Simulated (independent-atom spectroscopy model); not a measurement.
# X-ray reflectivity of Al / Si

Simulated: specular X-ray reflectivity by Parratt recursion with Névot-Croce roughness and Henke factors; no beam divergence or background; θ is the grazing angle of incidence, not 2θ. Photon energy 8047.8 eV; layers from the top.

| layer | density (g/cm³) | thickness (nm) | roughness of its top (nm) |
| --- | --- | --- | --- |
| Al | 2.54 | 11.1 | 0.89 |
| Si | 2.33 | substrate | 0.12 |

```tsv
θ (°)	log₁₀ R
0.1	-0.01
0.15	-0.01
0.2	-0.03
0.25	-0.75
0.3	-1.31
0.35	-1.75
0.4	-2.13
0.45	-2.43
0.5	-2.66
0.55	-2.83
0.6	-2.99
0.65	-3.18
0.7	-3.39
0.75	-3.62
0.8	-3.84
0.85	-4.01
0.9	-4.12
0.95	-4.22
1	-4.33
1.05	-4.50
1.1	-4.71
1.15	-4.96
1.2	-5.19
1.25	-5.33
1.3	-5.37
1.35	-5.41
1.4	-5.51
1.45	-5.68
1.5	-5.96
1.55	-6.35
1.6	-6.74
1.65	-6.75
1.7	-6.59
1.75	-6.53
1.8	-6.60
1.85	-6.79
1.9	-7.16
1.95	-7.85
```

The reflectivity stays below one half from 0.25° on. Away from its ends the grid shows 1 minimum deeper than 0.02 in log₁₀ R, and log₁₀ R is -7.8 at 1.95°.
